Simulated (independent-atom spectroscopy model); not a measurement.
Simulated characterisation of VMoO₅

Density 4.047 g/cm³ (from a cell in the Crystallography Open Database); formula mass 227 g/mol; mass fractions V 22.5 %, Mo 42.3 %, O 35.3 %.

**Photoelectron survey.** Simulated without chemical shifts from Dirac-Slater cross sections, dipole angular factors and TPP-2M paths; analyser transmission is flat. The TPP-2M gap parameter is set to 0, which shortens the paths if the solid is an insulator. At this photon energy non-dipole terms are ignored and TPP-2M is extrapolated. Listed are full shells bound by more than 14 eV, with kinetic energy above 150 eV and area above 1 % of the strongest (a doublet is listed only if both partners pass the cuts on binding and kinetic energy, and then whole if its stronger partner passes 1 %); Auger lines and the 2s levels of N, O and F are left out, and shallow levels are bands in real solids.

Conditions: photon energy 9251.7 eV, 54.7° between source and analyser.

```tsv
binding energy (eV)	assignment	relative intensity
35.5	Mo 4p3/2	2.2
37.6	Mo 4p1/2	1.3
63.2	Mo 4s	2.9
66.3	V 3s	2.1
227.9	Mo 3d5/2	2.1
231.1	Mo 3d3/2	1.5
394.0	Mo 3p3/2	15.0
411.6	Mo 3p1/2	8.5
506.3	Mo 3s	16.3
512.1	V 2p3/2	4.3
519.8	V 2p1/2	2.3
532.0	O 1s	15.8
626.7	V 2s	14.2
2520.0	Mo 2p3/2	77.6
2625.0	Mo 2p1/2	43.8
2866.0	Mo 2s	69.7
5465.0	V 1s	100.0
```

**Electron mean free paths.** Computed with TPP-2M (inelastic) and free-atom Dirac partial waves (elastic, transport); the effective attenuation length for overlayers is L = λ(1 − 0.738 ω) with albedo ω = λ/(λ + λ_tr). The TPP-2M gap parameter is set to 0, which shortens the paths if the solid is an insulator. Both formulas are extrapolated above 2 keV.

TPP-2M valence count per formula unit: 41; free-electron plasmon energy 24.6 eV.

| energy (eV) | inelastic λ (nm) | elastic (nm) | transport (nm) | albedo | attenuation length (nm) |
| --- | --- | --- | --- | --- | --- |
| 100 | 0.539 | 0.326 | 0.696 | 0.436 | 0.366 |
| 300 | 0.894 | 0.621 | 2.02 | 0.306 | 0.692 |
| 700 | 1.59 | 1.03 | 5.57 | 0.222 | 1.33 |
| 781 | 1.73 | 1.10 | 6.45 | 0.211 | 1.46 |
| 1200 | 2.39 | 1.44 | 11.5 | 0.172 | 2.09 |
| 2000 | 3.58 | 2.02 | 23.9 | 0.130 | 3.24 |
| 2860 | 4.78 | 2.60 | 40.8 | 0.105 | 4.41 |
| 5000 | 7.58 | 3.89 | 96.4 | 0.073 | 7.17 |

**X-ray optical constants.** Computed refractive index n = 1 − δ + iβ (Henke tables, independent atoms, no near-edge structure). The attenuation length counts photoabsorption alone, and no critical angle is given where β exceeds 0.3 δ.

```
hν (eV)          δ          β  attenuation length (μm)  critical angle (°)
    324  3.633e-03  1.694e-03                    0.180                   –
    346  3.263e-03  1.499e-03                    0.190                   –
  676.8  1.338e-03  7.692e-04                    0.190                   –
   3410  6.508e-05  8.540e-06                     3.39               0.654
 6403.8  1.890e-05  1.358e-06                     11.3               0.352
 6930.3  1.620e-05  1.016e-06                     14.0               0.326
  10300  7.340e-06  2.316e-07                     41.4               0.220
17479.3  2.513e-06  3.085e-08                      183               0.128
```

The total electron density is 1.13 per Å³.

**Electron-excited X-ray lines.** Calculated thin-foil intensities (RBEB ionisation, xraylib yields and rates) for an ideal detector. Only a fixed set of main lines is modelled (Kα, Kβ; from Sc Lℓ, Lη, Lα, Lβ1-4,6,15, Lγ1-3; from Gd Mα and Mβ, which are rough), and Siegbahn partners within 80 eV are merged at their weighted mean. Lines under 0.5 % are left out.

Conditions: 80 keV beam, spectrum up to 20 keV.

| energy (keV) | assignment | relative intensity |
| --- | --- | --- |
| 0.446 | V Lℓ | 3.8 |
| 0.454 | V Lη | 1.3 |
| 0.511 | V Lα1,2 | 15.2 |
| 0.518 | V Lβ1 | 5.3 |
| 0.525 | O Kα1,2 | 100.0 |
| 0.590 | V Lβ3,4 | 1.3 |
| 2.016 | Mo Lℓ | 1.5 |
| 2.293 | Mo Lα1,2 | 39.4 |
| 2.395 | Mo Lβ1 | 14.1 |
| 2.467 | Mo Lβ3,4 | 3.1 |
| 2.518 | Mo Lβ2,15 | 1.3 |
| 4.950 | V Kα1,2 | 34.9 |
| 5.427 | V Kβ1,3 | 4.6 |
| 17.374 | Mo Kα2 | 4.1 |
| 17.479 | Mo Kα1 | 7.8 |
| 19.601 | Mo Kβ1,3 | 2.0 |
